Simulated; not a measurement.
# PaGe2 in the AlB2-type structure

The computed numbers are results of PBE, scalar-relativistic (collinear spin) in a plane-wave PAW code at 420 eV, Γ-centred 10×10×10 mesh, 0.05 eV Gaussian smearing. The datasets are the program's generated set soft_2.

Space group P6/mmm (No. 191). a = 4.346 Å, b = 4.346 Å, c = 3.845 Å, α = 90.00°, β = 90.00°, γ = 120.00°
```
atom  site  symmetry       x       y       z
  Pa    1a     6/mmm  0.0000  0.0000  0.0000
  Ge    2d      -6m2  0.3333  0.6667  0.5000
```

The cell came from substitution into a structure type; whether the compound takes it is for experiment to say.

The run used a cell of 3 atoms; the mesh refers to it.

* Volume: 20.97 Å³/atom
* Band gap: zero (metallic)
* Density of states at the Fermi level: 1.8 states/(eV·atom)
* Magnetic state: non-magnetic
* Site spin moments: none
* Bader charges: Pa 1.41; Ge -0.70 e
* f electrons (orthogonalised atomic orbitals): Pa 1.76
* Formation energy from the elements (0 K, uncorrected): -0.29 eV/atom
* Bulk modulus (Birch–Murnaghan): 101 GPa
* Pressure derivative B0′: 4.7

With 41 valence electrons in the calculation's cell and no magnetic order, the bands, two electrons each, can't all be full or empty: band theory demands a metal. (Only strong correlation, outside this picture, could make a Mott insulator of it.)

These numbers lack spin–orbit coupling.

Time and hardware: 8 of the runs behind this (inputs of 3 atoms) needed 44 to 74 s of wall time each (median 56 s), on 2 threads of Arm Neoverse N1. Launch command: `dft run input.yaml --threads 2 --pin off --max-ram 3072MiB --backend cpu --events-out ev --progress --plain --runs-dir out`. The hosts were shared with other jobs. The program was a development build.
